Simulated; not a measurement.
CeCd₃:
```xyz
4
Lattice="0.0000 3.6505 3.6505 3.6505 0.0000 3.6505 3.6505 3.6505 0.0000" Properties=species:S:1:pos:R:3 pbc="T T T"
Ce     0.0000     0.0000     0.0000
Cd     3.6505     3.6505     3.6505
Cd     5.4757     5.4757     5.4757
Cd     1.8252     1.8252     1.8252
```
The run started spin-polarised and ended ferromagnetic, with a final moment of -1.15 μB per cell (↓ is the majority spin).

Relaxed with r²SCAN. Special points in fractions of this cell's reciprocal vectors: Γ (0.000, 0.000, 0.000); X (0.500, 0.000, 0.500); U (0.625, 0.250, 0.625); K (0.375, 0.375, 0.750); L (0.500, 0.500, 0.500); W (0.500, 0.250, 0.750).

Task: List the band energies nearest the Fermi level at these points for r²SCAN (plane waves, PAW).

Result: In eV from the Fermi level; about four levels below and three above (degenerate sets whole), none deeper than 8.9 eV; points with the same levels are listed once.

| k | below | above |
|---|---|---|
| Γ ↑ | -0.78 -0.78 -0.78 -0.09 | 0.92 0.92 0.92 |
| X ↑ | -4.16 -2.94 -0.85 -0.85 | 1.35 1.37 1.37 |
| U ↑ | -3.97 -3.76 -0.91 -0.66 | 1.23 1.36 1.37 |
| L ↑ | -5.04 -1.13 -1.13 -0.02 | 1.14 1.14 1.41 |
| W ↑ | -4.22 -3.76 -3.76 -2.22 | 0.77 0.77 1.38 1.38 1.38 |
| Γ ↓ | -1.20 -0.99 -0.99 -0.99 | 0.20 0.20 0.20 |
| X ↓ | -3.08 -0.91 -0.91 -0.55 | 0.48 0.49 0.49 |
| U ↓ | -3.85 -0.95 -0.82 -0.56 | 0.47 0.49 0.51 |
| L ↓ | -5.09 -1.22 -1.22 -0.83 | 0.00 0.46 0.46 |
| W ↓ | -3.84 -3.84 -2.29 -0.55 | 0.40 0.40 0.49 |

Space group Fm-3m. The first step of the workflow began from a Materials Project structure, measured or hypothetical; the Crystallography Open Database copy checked does not list it. With Ce and Cd taken as one species the cell has the higher symmetry Im-3m, so it may be an ordered model of a mixed-site phase. Whether it is the stable phase at ambient conditions was not checked. The cell was relaxed with r²SCAN under the symmetry of its start; whether a distortion lowers the energy is not shown. Spin order of the final state: ferromagnetic, chosen from 2 collinear starts compared on coarse meshes (ties went to the first, and starts can fall back to one state), not a proven ground state. The 4f shell is in the valence, and the state reached may lie above the lowest one. Other orbital occupations within this spin state were not tried. No Hubbard U is applied. Spin–orbit coupling is left out wherever it is not named.

Potentials: the later of the program's two PAW sets.
